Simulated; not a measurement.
The relaxed structure here is a generated cell of Rh: the first start was made by placing the elements on the sites of a structure type, and the end was not matched to a known phase here, so it may be hypothetical. Known forms of Rh include space group No. 225.

The end point of a relaxation of Rh. Method: PBEsol (plane waves to 420 eV, PAW, scalar-relativistic).

```cif
data_Rh4
_chemical_formula_sum 'Rh4'
_space_group_name_H-M_alt 'P 1'
_space_group_IT_number 1
_cell_length_a 4.56803
_cell_length_b 4.56803
_cell_length_c 6.24233
_cell_angle_alpha 127.688
_cell_angle_beta 127.688
_cell_angle_gamma 33.892
loop_
_space_group_symop_operation_xyz
  'x, y, z'
loop_
_atom_site_label
_atom_site_type_symbol
_atom_site_fract_x
_atom_site_fract_y
_atom_site_fract_z
_atom_site_occupancy
Rh1 Rh 0.68761 0.68761 0.10914 1
Rh2 Rh 0.92656 0.92656 0.64011 1
Rh3 Rh 0.07344 0.07344 0.35989 1
Rh4 Rh 0.31239 0.31239 0.89086 1
```

Question: Find the space group and the Wyckoff positions (tolerance 0.01 Å).

Answer: Space group C2/m (No. 12); a = 8.739 Å, b = 2.663 Å, c = 6.242 Å, α = γ = 90.00°, β = 129.73°

| atom | site | symmetry | x | y | z |
|---|---|---|---|---|---|
| Rh | 4i | m | 0.1876 | 0.5000 | 0.1091 |
| Rh | 4i | m | 0.0734 | 0.0000 | 0.3599 |

Question: Give the shortest distances between elements (the closest pairs, up to four, under 3.6 Å).

Answer: Rh–Rh 2.55 Å.

```json
{
  "volume_per_atom": "13.97 Å³",
  "band_gap": "no gap (metallic)",
  "Density of states at the Fermi level": "about 1.2 states/eV/atom (0.05 eV Fermi–Dirac broadening, 19×19×10 k-mesh)"
}
```

No spin polarisation in the result.

It was reached from a disturbed copy of a Fd-3m (No. 227) cell (diamond type), against which it lies -1.14 eV/atom.
